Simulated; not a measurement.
NaHO:
```cif
data_H4Na4O4
_chemical_formula_sum 'Na4 H4 O4'
_space_group_name_H-M_alt 'Cmcm'
_space_group_IT_number 63
_space_group_name_Hall '-C 2c 2'
_cell_length_a 3.43680
_cell_length_b 11.59104
_cell_length_c 3.42248
_cell_angle_alpha 90.000
_cell_angle_beta 90.000
_cell_angle_gamma 90.000
loop_
_space_group_symop_operation_xyz
  'x, y, z'
  '-x, -y, -z'
  '-x, -y, z+1/2'
  'x, y, -z+1/2'
  'x, -y, -z'
  '-x, y, z'
  '-x, y, -z+1/2'
  'x, -y, z+1/2'
  'x+1/2, y+1/2, z'
  '-x+1/2, -y+1/2, -z'
  '-x+1/2, -y+1/2, z+1/2'
  'x+1/2, y+1/2, -z+1/2'
  'x+1/2, -y+1/2, -z'
  '-x+1/2, y+1/2, z'
  '-x+1/2, y+1/2, -z+1/2'
  'x+1/2, -y+1/2, z+1/2'
loop_
_atom_site_label
_atom_site_type_symbol
_atom_site_symmetry_multiplicity
_atom_site_Wyckoff_symbol
_atom_site_fract_x
_atom_site_fract_y
_atom_site_fract_z
_atom_site_occupancy
Na1 Na 4 c 0.00000 0.66325 0.25000 1
H1 H 4 c 0.00000 0.05163 0.75000 1
O1 O 4 c 0.00000 0.13534 0.75000 1
```
(The calculation used a cell of 6 atoms; values per cell refer to that cell.)

Relaxed with PBE.

Q: Which orbitals make up the states near the band edges in PBE in a plane-wave PAW code?

A: Top 1 eV of the valence band: O 2p 96 %. Bottom 1 eV of the conduction band: Na 3s 50 %, O 2s 17 %, H 1s 15 %, O 2p 13 %, outside the projected shells 5 %. Projections are on Löwdin-orthogonalised atomic valence shells; empty p or d shells of many metals are not among them.

Q: Tabulate the density of states.

A: States/eV per cell of 6 atoms, in 0.25 eV bins, energy from the valence-band maximum.

| E (eV) | total | O 2p | Na 3s | H 1s |
|---|---|---|---|---|
| -5.45 | 0.00 | 0.00 | 0.00 | 0.00 |
| -5.20 | 0.39 | 0.25 | 0.02 | 0.09 |
| -4.95 | 1.82 | 1.18 | 0.06 | 0.35 |
| -4.70 | 3.50 | 2.34 | 0.06 | 0.60 |
| -4.45 | 3.39 | 2.38 | 0.10 | 0.50 |
| -4.20 | 3.85 | 2.81 | 0.13 | 0.50 |
| -3.95 | 2.90 | 2.19 | 0.06 | 0.34 |
| -3.70 | 0.14 | 0.11 | 0.00 | 0.02 |
| -3.45 | 0.00 | 0.00 | 0.00 | 0.00 |
| -3.20 | 0.00 | 0.00 | 0.00 | 0.00 |
| -2.95 | 0.00 | 0.00 | 0.00 | 0.00 |
| -2.70 | 0.00 | 0.00 | 0.00 | 0.00 |
| -2.45 | 0.00 | 0.00 | 0.00 | 0.00 |
| -2.20 | 0.00 | 0.00 | 0.00 | 0.00 |
| -1.95 | 0.00 | 0.00 | 0.00 | 0.00 |
| -1.70 | 0.23 | 0.19 | 0.03 | 0.00 |
| -1.45 | 2.34 | 2.03 | 0.26 | 0.01 |
| -1.20 | 6.81 | 6.24 | 0.41 | 0.02 |
| -0.95 | 4.55 | 4.23 | 0.20 | 0.01 |
| -0.70 | 5.14 | 4.89 | 0.12 | 0.01 |
| -0.45 | 5.78 | 5.61 | 0.06 | 0.01 |
| -0.20 | 6.78 | 6.66 | 0.02 | 0.00 |
| 0.05 | 0.38 | 0.38 | 0.00 | 0.00 |
| 0.30 | 0.00 | 0.00 | 0.00 | 0.00 |
| 0.55 | 0.00 | 0.00 | 0.00 | 0.00 |
| 0.80 | 0.00 | 0.00 | 0.00 | 0.00 |
| 1.05 | 0.00 | 0.00 | 0.00 | 0.00 |
| 1.30 | 0.00 | 0.00 | 0.00 | 0.00 |
| 1.55 | 0.00 | 0.00 | 0.00 | 0.00 |
| 1.80 | 0.00 | 0.00 | 0.00 | 0.00 |
| 2.05 | 0.00 | 0.00 | 0.00 | 0.00 |
| 2.30 | 0.00 | 0.00 | 0.00 | 0.00 |
| 2.55 | 0.00 | 0.00 | 0.00 | 0.00 |
| 2.80 | 0.00 | 0.00 | 0.00 | 0.00 |
| 3.05 | 0.08 | 0.01 | 0.04 | 0.01 |
| 3.30 | 0.14 | 0.02 | 0.07 | 0.02 |
| 3.55 | 0.22 | 0.03 | 0.11 | 0.03 |
| 3.80 | 0.33 | 0.05 | 0.16 | 0.05 |
| 4.05 | 0.43 | 0.08 | 0.20 | 0.07 |
| 4.30 | 0.47 | 0.09 | 0.21 | 0.09 |
| 4.55 | 0.51 | 0.10 | 0.22 | 0.11 |
| 4.80 | 0.55 | 0.11 | 0.22 | 0.13 |
| 5.05 | 0.59 | 0.12 | 0.22 | 0.15 |
| 5.30 | 0.63 | 0.12 | 0.21 | 0.18 |
| 5.55 | 0.67 | 0.13 | 0.20 | 0.21 |
| 5.80 | 0.78 | 0.14 | 0.19 | 0.27 |
| 6.05 | 0.66 | 0.12 | 0.16 | 0.23 |
| 6.30 | 0.66 | 0.10 | 0.18 | 0.21 |
| 6.55 | 0.73 | 0.10 | 0.22 | 0.21 |
| 6.80 | 1.07 | 0.12 | 0.34 | 0.23 |
| 7.05 | 1.16 | 0.12 | 0.40 | 0.25 |
| 7.30 | 1.22 | 0.12 | 0.43 | 0.25 |
| 7.55 | 1.38 | 0.12 | 0.52 | 0.25 |

The first step of the workflow began from a Materials Project structure, measured or hypothetical; the Crystallography Open Database copy checked does not list it. COD files the formula under space group No. 11, so this cell is another polymorph or a model. Whether it is the stable phase at ambient conditions was not checked. The cell was relaxed with PBE under the symmetry of its start; whether a distortion lowers the energy is not shown.

Potentials: the later of the program's two PAW sets.
